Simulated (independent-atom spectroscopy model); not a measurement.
# X-ray reflectivity of Ag / TiSi₂ / NiO / Ir / Si

Model calculation of the specular X-ray reflectivity by Parratt recursion with Névot-Croce roughness and Henke factors; no beam divergence or background; θ is the grazing angle of incidence, not 2θ. Photon energy 17479.3 eV; layers from the top.

| layer | density (g/cm³) | thickness (nm) | roughness of its top (nm) |
| --- | --- | --- | --- |
| Ag | 9.78 | 12.1 | 0.97 |
| TiSi₂ | 3.71 | 15 | 0.55 |
| NiO | 5.87 | 4.42 | 0.18 |
| Ir | 21.33 | 7.26 | 0.12 |
| Si | 2.33 | substrate | 0.79 |

| θ (°) | log₁₀ R |
| --- | --- |
| 0.06 | -0.01 |
| 0.07 | -0.01 |
| 0.08 | -0.01 |
| 0.09 | -0.01 |
| 0.1 | -0.01 |
| 0.11 | -0.02 |
| 0.12 | -0.02 |
| 0.13 | -0.02 |
| 0.14 | -0.03 |
| 0.15 | -0.22 |
| 0.16 | -0.03 |
| 0.17 | -0.04 |
| 0.18 | -0.06 |
| 0.19 | -0.13 |
| 0.2 | -0.84 |
| 0.21 | -0.12 |
| 0.22 | -0.14 |
| 0.23 | -0.26 |
| 0.24 | -0.51 |
| 0.25 | -0.44 |
| 0.26 | -0.39 |
| 0.27 | -0.55 |
| 0.28 | -0.76 |
| 0.29 | -0.63 |
| 0.3 | -0.55 |
| 0.31 | -0.66 |
| 0.32 | -1.01 |
| 0.33 | -1.61 |
| 0.34 | -1.50 |
| 0.35 | -1.34 |
| 0.36 | -1.47 |
| 0.37 | -1.84 |
| 0.38 | -2.41 |
| 0.39 | -2.77 |
| 0.4 | -2.55 |
| 0.41 | -2.18 |
| 0.42 | -1.96 |
| 0.43 | -1.95 |
| 0.44 | -2.17 |
| 0.45 | -2.44 |
| 0.46 | -2.16 |
| 0.47 | -1.85 |
| 0.48 | -1.72 |
| 0.49 | -1.76 |
| 0.5 | -1.91 |
| 0.51 | -2.11 |
| 0.52 | -2.23 |
| 0.53 | -2.28 |
| 0.54 | -2.36 |
| 0.55 | -2.52 |
| 0.56 | -2.70 |
| 0.57 | -2.76 |
| 0.58 | -2.73 |
| 0.59 | -2.74 |
| 0.6 | -2.82 |
| 0.61 | -2.97 |
| 0.62 | -3.18 |
| 0.63 | -3.47 |
| 0.64 | -3.82 |
| 0.65 | -3.75 |

The reflectivity stays below one half from 0.24° on. Away from its ends the grid shows 9 minima deeper than 0.02 in log₁₀ R, and log₁₀ R is -3.8 at 0.65°.
